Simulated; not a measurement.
hypothetical Zn2BiN3 (space group Cmc2_1)

```
Zn2BiN3
1.0
    5.15667    -2.95428     0.00000
    5.15667     2.95428     0.00000
    0.00000     0.00000     5.58775
Zn Bi N
4 2 6
Cartesian
  8.52077   0.97738   3.93704
  1.79256  -0.97738   1.14317
  1.79256   0.97738   3.93704
  8.52077  -0.97738   1.14317
  5.15667  -1.10068   1.09102
  5.15667   1.10068   3.88490
  8.52701   0.92957   0.40397
  1.78632  -0.92957   3.19785
  1.78632   0.92957   0.40397
  8.52701  -0.92957   3.19785
  5.15667  -1.03181   3.30072
  5.15667   1.03181   0.50684
```

The atoms are displaced by Q × the pattern below (from a DFPT mode at Γ, largest move 1; Q in Å), at fixed cell.

| atom | x | y | z |
|---|---|---|---|
| Zn1 | 0.001 | -0.989 | 0.108 |
| Zn2 | -0.001 | 0.989 | 0.108 |
| Zn3 | -0.001 | -0.989 | 0.108 |
| Zn4 | 0.001 | 0.989 | 0.108 |
| Bi5 | 0.000 | 0.997 | -0.081 |
| Bi6 | 0.000 | -0.997 | -0.081 |
| N7 | 0.002 | 0.803 | 0.124 |
| N8 | -0.002 | -0.803 | 0.124 |
| N9 | -0.002 | 0.803 | 0.124 |
| N10 | 0.002 | -0.803 | 0.124 |
| N11 | 0.000 | -0.811 | -0.046 |
| N12 | 0.000 | 0.811 | -0.046 |

Computed with PBE (plane waves to 420 eV, PAW, scalar-relativistic). k mesh 5×5×5 (Γ-centred), Fermi-Dirac smearing 0.05 eV. The energy includes the smearing's −TS. With partly filled bands, energies and forces of such displacements shift with the k mesh and the smearing. At this level Zn2BiN3 has a gap of only about 0.03 eV, less than the smearing width. Spin-orbit coupling is left out, though Bi is heavy. Zn2BiN3 was placed on the given prototype; in this space group it isn't among the measured cells at hand, so it is a hypothetical phase, unless it forms under other conditions. Zn2BiN3 was relaxed with its symmetry unable to fall. The zero of ΔE is the undisplaced structure.

```
Q (Å)   ΔE (eV/cell)
------  ------------
-0.280         0.700
-0.187         0.313
-0.093         0.079
0.000          0.000
0.093          0.083
0.187          0.343
0.280          0.798
```

Question: Which DFPT wavenumber at Γ belongs to this mode?
(A) 507 cm⁻¹
(B) 157 cm⁻¹
(C) 553 cm⁻¹
(D) 83 cm⁻¹

Answer: D, 83 cm⁻¹. The curvature of the scan gives 83 cm⁻¹

(For displaced atoms, the force is minus the slope of the energy, and its curvature is a force constant, which sets phonon frequencies.)
